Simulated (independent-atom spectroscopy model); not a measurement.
Calculated for a thin film: kinematic factor at the mean atomic weight, Rutherford cross section in the laboratory frame with L'Ecuyer screening, area = atoms × cross section. Energy loss, isotope splitting and nuclear resonances are left out, resolution is ideal, and atoms about as light as the ion give no peak. Conditions: 0.3 MeV ¹H ions, scattering angle 150°.

Question: Which composition gives this spectrum?

```tsv
energy (keV)	relative intensity
266.8	10.9
269.8	2.5
290.3	100.0
```

In this model the signal per atom, relative to the largest, is 0.109 for the peak at 266.8, 0.123 for the peak at 269.8, 1.00 for the peak at 290.3.

A. In₁₀S₅Cl
B. In₁₀S₄Cl
C. In₅S₅Cl
D. In₃S₅Cl

Answer: C. Assignments: 266.8 S, 269.8 Cl, 290.3 In. Intensity over signal per atom gives S 10.9/0.109 ≈ 100, Cl 2.5/0.123 ≈ 20, In 100.0/1.00 ≈ 100, in the ratio 5 : 1 : 5.
